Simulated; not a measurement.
ZnInGaO$_{4}$, an ordered model with Zn and Ga in separate layers (in the real crystal they share one site at random):
```cif
data_Ga3In3O12Zn3
_chemical_formula_sum 'Zn3 In3 Ga3 O12'
_space_group_name_H-M_alt 'R3m :H'
_space_group_IT_number 160
_space_group_name_Hall 'R 3 -2"'
_cell_length_a 3.31098
_cell_length_b 3.31098
_cell_length_c 25.76294
_cell_angle_alpha 90.000
_cell_angle_beta 90.000
_cell_angle_gamma 120.000
loop_
_atom_site_label
_atom_site_type_symbol
_atom_site_symmetry_multiplicity
_atom_site_Wyckoff_symbol
_atom_site_fract_x
_atom_site_fract_y
_atom_site_fract_z
_atom_site_occupancy
Zn1 Zn 3 a 0.00000 0.00000 0.78127 1
In1 In 3 a 0.00000 0.00000 0.99693 1
Ga1 Ga 3 a 0.00000 0.00000 0.21290 1
O1 O 3 a 0.00000 0.00000 0.70480 1
O2 O 3 a 0.00000 0.00000 0.28862 1
O3 O 3 a 0.00000 0.00000 0.87896 1
O4 O 3 a 0.00000 0.00000 0.13652 1
```
(The calculation used a cell of 7 atoms; values per cell refer to that cell.)

Relaxed at zero pressure with DFT-r²SCAN with PAW potentials.

### Question
The volume is lowered by 6 % and shape and atoms relax at that volume. What pressure results, and how do the axes share the change?

### Answer
12.8 GPa; a -2.0 %, b -2.0 %, c -2.1 %; the energy rises by 26 meV/atom.

### Question
The gap sampled on the k-mesh is 1.77 eV before. And after?

### Answer
2.02 eV.

### Question
Give the new structure.

### Answer

Space group R3m, hexagonal axes (No. 160); a = b = 3.2449 Å, c = 25.2135 Å, α = β = 90.00°, γ = 120.00°

```json
[
 {"atom": "Zn", "site": "3a", "symmetry": "3m", "x": "0.0000", "y": "0.0000", "z": "0.7813"},
 {"atom": "In", "site": "3a", "symmetry": "3m", "x": "0.0000", "y": "0.0000", "z": "0.9972"},
 {"atom": "Ga", "site": "3a", "symmetry": "3m", "x": "0.0000", "y": "0.0000", "z": "0.2127"},
 {"atom": "O", "site": "3a", "symmetry": "3m", "x": "0.0000", "y": "0.0000", "z": "0.7052"},
 {"atom": "O", "site": "3a", "symmetry": "3m", "x": "0.0000", "y": "0.0000", "z": "0.2886"},
 {"atom": "O", "site": "3a", "symmetry": "3m", "x": "0.0000", "y": "0.0000", "z": "0.8790"},
 {"atom": "O", "site": "3a", "symmetry": "3m", "x": "0.0000", "y": "0.0000", "z": "0.1360"}
]
```

The phase is kept; no other phase was compared at this pressure.

The cell was relaxed with r²SCAN under the symmetry of its start. Scalar-relativistic: spin–orbit coupling is off unless named, which matters more the heavier the elements.

Potentials: the earlier of the program's two PAW sets. The files were generated under PBE; for other functionals the program regenerates the frozen cores, and for LDA and PBEsol the local potential too.
